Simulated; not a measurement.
Here is the system:

TePb:
```yaml
crystal:
  lattice:
    - [4.55746, 0.00000, 0.00000]
    - [0.00000, 4.55746, 0.00000]
    - [0.00000, 0.00000, 8.75925]
  atoms:
    - { symbol: Pb, position: [0.00000, 0.50000, 0.00000] }
    - { symbol: Pb, position: [0.50000, 0.00000, 0.50000] }
    - { symbol: Te, position: [0.00000, 0.00000, 0.25000] }
    - { symbol: Te, position: [0.00000, 0.00000, 0.75000] }
```

This is the PBE-relaxed structure.

**Question.** All from DFT-PBE with PAW potentials, unless another level is named. Estimate the electronic character.

**Answer.** metallic (no gap).

**Question.** Give the formation energy from the elements (no fitted shifts).

**Answer.** 0.008 eV/atom.

**Question.** Predict the density of states at the Fermi level.

**Answer.** 0.75 states/eV per atom (mean over ±0.08 eV).

Space group P4_2/mmc. A made-up cell: these elements were put on the sites of a structure type; neither database checked (COD, Materials Project) lists it. It is not the phase usual at ambient conditions (space group No. 225). The cell was relaxed with PBE under the symmetry of its start; its stability against distortions is not shown here. The references are the lowest solids computed at this level, not always the standard phases. Spin–orbit coupling is left out wherever it is not named.

Potentials: the later of the program's two PAW sets.
